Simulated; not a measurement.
hypothetical PbTe (zinc blende)

Space group F-43m (No. 216); a = b = c = 7.335 Å, α = β = γ = 90.00°

```tsv
atom	site	symmetry	x	y	z
Te	4c	-43m	0.2500	0.2500	0.2500
Pb	4a	-43m	0.0000	0.0000	0.0000
```
(The calculation used a cell of 2 atoms; values per cell refer to that cell.)

This relaxed cell (volume V₀) is scaled evenly in all directions, its shape held. Symmetry pins the atoms to their sites.

These are PBE (plane waves to 420 eV, PAW, scalar-relativistic) values and carry that method's errors. k mesh 8×8×8 (Γ-centred), Fermi-Dirac smearing 0.05 eV. E stands for the smeared free energy. PbTe was placed on the zincblende prototype; in this space group it isn't among the measured cells at hand, so it is a hypothetical phase, unless it forms under other conditions; the measured ambient cells at hand have space group No. 225. PbTe was relaxed with its symmetry unable to fall. Spin-orbit coupling is left out, though Pb and Te are heavy. ΔE is measured from the relaxed starting cell.

```csv
V (Å³/atom),ΔE (meV/atom)
44.406,45.2
45.228,30.4
46.050,18.9
46.873,10.3
47.695,4.4
48.517,1.1
49.340,0.0
50.162,1.0
50.984,4.0
51.806,8.6
52.629,15.0
53.451,22.7
54.273,31.9
```

Question: What is the fitted pressure derivative B₀′?

Answer: 4.2.

Question: What bulk modulus B₀ follows from a third-order Birch-Murnaghan fit?

Answer: 24.4 GPa. Check by three points about V = 49.340 Å³/atom, step 0.822: d²E/dV² ≈ (1.1 − 2·0.0 + 1.0) meV / 0.822² = 0.00310 eV/Å⁶, and V·d²E/dV² × 160.2 = 24.5 GPa.

(A scan under strain: stresses follow from slopes of the energy per volume, elastic moduli from its curvatures.)
